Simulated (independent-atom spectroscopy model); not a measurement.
X-ray reflectivity of W / AlAs / SrTiO₃ / AlN / Si

Model calculation of the specular X-ray reflectivity by Parratt recursion with Névot-Croce roughness and Henke factors; no beam divergence or background; θ is the grazing angle of incidence, not 2θ. Photon energy 8047.8 eV; layers from the top.

| layer | density (g/cm³) | thickness (nm) | roughness of its top (nm) |
| --- | --- | --- | --- |
| W | 18.9 | 2.46 | 0.13 |
| AlAs | 3.48 | 13.1 | 0.44 |
| SrTiO₃ | 4.92 | 11.9 | 0.6 |
| AlN | 3.14 | 14.6 | 0.22 |
| Si | 2.33 | substrate | 0.72 |

(θ (°), log₁₀ R): (0.070, -0.01), (0.090, -0.02), (0.110, -0.02), (0.130, -0.02), (0.150, -0.03), (0.170, -0.03), (0.190, -0.04), (0.210, -0.04), (0.230, -0.05), (0.250, -0.07), (0.270, -0.10), (0.290, -0.24), (0.310, -0.64), (0.330, -0.38), (0.350, -0.28), (0.370, -0.30), (0.390, -0.40), (0.410, -0.57), (0.430, -0.65), (0.450, -0.65), (0.470, -0.67), (0.490, -0.73), (0.510, -0.78), (0.530, -0.82), (0.550, -0.86), (0.570, -0.88), (0.590, -0.88), (0.610, -0.86), (0.630, -0.88), (0.650, -0.94), (0.670, -1.05), (0.690, -1.14), (0.710, -1.19), (0.730, -1.19), (0.750, -1.21), (0.770, -1.24), (0.790, -1.28), (0.810, -1.31), (0.830, -1.35), (0.850, -1.40)

The reflectivity stays below one half from 0.39° on. Away from its ends the grid shows 2 minima deeper than 0.02 in log₁₀ R, and log₁₀ R is -1.4 at 0.85°.
